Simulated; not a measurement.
Bi:
```
Bi
1.0
    2.26234     1.30616     3.88373
   -2.26234     1.30616     3.88373
    0.00000    -2.61233     3.88373
Bi
2
Direct
  0.23664   0.23664   0.23664
  0.76336   0.76336   0.76336
```

Relaxed with PBEsol. Special points in fractions of this cell's reciprocal vectors: Γ (0.000, 0.000, 0.000); T (0.500, 0.500, 0.500); H2 (0.758, 0.242, 0.500); H0 (0.500, -0.242, 0.242); L (0.500, 0.000, 0.000); S0 (0.371, -0.371, 0.000); S2 (0.629, 0.000, 0.371); F (0.500, 0.000, 0.500).

**Question.** List the band energies nearest the Fermi level at these points for PBEsol in a plane-wave PAW code.

**Answer.** In eV from the Fermi level; about four levels below and three above (degenerate sets whole), none deeper than 8.9 eV; points with the same levels are listed once.

| k | below | above |
|---|---|---|
| Γ | -7.39 -1.51 -1.24 -1.24 | 2.73 3.05 3.05 |
| T | -0.85 -0.54 -0.54 | 0.53 0.53 0.58 |
| H2 | -4.20 -4.14 -0.31 | 0.67 5.08 5.09 |
| L | -1.17 -1.04 -0.28 -0.26 | 0.38 0.81 7.65 |
| S0 | -4.51 -2.55 -2.54 | 3.08 3.17 4.61 |
| F | -4.87 -3.13 -2.99 | 2.39 5.05 5.40 |

Space group R-3m (A7 (α-As type)). The PBEsol relaxation kept the symmetry of its start. The Fermi level of a semimetal is unsure by some 0.05 eV on such meshes. Spin–orbit coupling is left out wherever it is not named.

Potentials: the later of the program's two PAW sets.
